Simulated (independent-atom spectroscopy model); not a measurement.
**Cu₂SO₄: electron backscattering and penetration**

Material: Cu₂SO₄, density 3.943 g/cm³ (from a DFT-relaxed cell). Monte Carlo simulation with 6000 electron tracks, free-atom Dirac elastic cross sections and the Joy-Luo stopping power; no straggling, secondaries or channelling.

Beam tilt 45° from the normal.

| beam (keV) | backscatter coefficient | mean exit energy / beam energy | depth holding 99 % of tracks (nm) | median deposition depth (nm) | radius holding 90 % of exits (nm) |
| --- | --- | --- | --- | --- | --- |
| 3 | 0.33 | 0.68 | 93 | 27 | 60 |
| 5 | 0.33 | 0.69 | 210 | 59 | 140 |
| 20 | 0.33 | 0.70 | 2100 | 630 | 1400 |

Run: 0.79 s of CPU time on 1 thread of Intel(R) Xeon(R) Processor @ 2.60GHz (shared host), peak memory 0.87 GiB.
